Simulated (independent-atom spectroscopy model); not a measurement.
**Neutron scattering length density of Ba₂SrV₂O₈**

Material: Ba₂SrV₂O₈, density 4.708 g/cm³ (from a DFT-relaxed cell). Calculated from tabulated bound coherent scattering lengths (real part) and cross sections, with absorption scaled as 1/v; nuclear scattering only.

Input settings:

```yaml
task: "neutron"
elements: ["Ba", "Sr", "V", "O"]
counts: [2, 1, 2, 8]
density: 4.708   # g/cm^3
wavelength: 1.0   # A
hydrogen: "none present"
```

Wavelength 1 Å.

| Item | Value |
| --- | --- |
| Scattering length density | 3.00 × 10⁻⁶ Å⁻² |
| Critical q | 0.0123 Å⁻¹ |
| Absorption coefficient | 0.0363 cm⁻¹ |
| Incoherent coefficient | 0.0504 cm⁻¹ |
| N × coherent cross section (no crystal structure) | 0.223 cm⁻¹ |
| 1/e length, absorption and incoherent | 115 mm |
| X-ray scattering length density at Cu Kα (rₑNΣf₁, Henke) | 34.8 × 10⁻⁶ Å⁻² |
